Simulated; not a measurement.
CeO$_{2}$:
```xyz
3
Lattice="0.0000 2.7187 2.7187 2.7187 0.0000 2.7187 2.7187 2.7187 0.0000" Properties=species:S:1:pos:R:3 pbc="T T T"
Ce     0.0000     0.0000     0.0000
O      4.0780     4.0780     4.0780
O      1.3593     1.3593     1.3593
```

Relaxed with r²SCAN.

Map the electron localisation function on the plane through (0.000, 0.000, 0.000) spanned by u = [1, 0, 0] and v = [-1, 1, 1] in lattice vectors, from DFT-r²SCAN with PAW potentials.

x is the fraction of u, y of v (the angle between them is 90°; rows are the nearest grid lines); atoms in the plane: Ce at (0.00, 0.00), O at (0.50, 0.75), O at (0.50, 0.25).
```
|  *@@#:      :#@@*  |
| :#@@*. .... .*@@#: |
|*#@@%=.:=++=:.=%@@#*|
|@@@#-:+%@@@@%+:-#@@@|
|%%*-.-#@%##%@#-.-*%%|
|=-:..+%%#==#%%+..:-=|
|    :#%%*--*%%#-    |
|   .-#%@%**%@%#-.   |
|   .=*%@%%%%@%*=.   |
|    .-+*####*+-.    |
|     .::----::.     |
|                    |
|                    |
|     .::----::.     |
|    .-+*####*+-.    |
|   .=*%@%%%%@%*=.   |
|   .-#%@%**%@%#-.   |
|    -#%%*--*%%#:    |
|=-:..+%%#==#%%+..:-=|
|%%*-.-#@%##%@#-.-*%%|
|@@@#-:+%@@@@%+:-#@@@|
|*#@@%=.:=++=:.=%@@#*|
| :#@@*. .... .*@@#: |
|  *@@#:      :#@@*  |
```
Scale: ten equal steps from 0.000 (start of ' ') to 0.908 (end of '@'), in the order ' .:-=+*#%@'; x runs from 0.000 to 1.00, y from 0.000 (bottom) to 1.00 (top).

The density is the valence pseudo-density with augmentation charge, so density and ELF within about 1 Å of a nucleus are not all-electron values.

Space group Fm-3m (fluorite). The r²SCAN relaxation started from an orthorhombic brookite-type cell and ended in cubic fluorite; phonons on a q-mesh show no instability. The workflow began spin-polarised and lost its moments. The volume moved by -22 % from the start of the relaxation. The 4f shell is in the valence. No Hubbard U is applied. Scalar-relativistic: spin–orbit coupling is off unless named, which matters more the heavier the elements.

Potentials: the later of the program's two PAW sets.
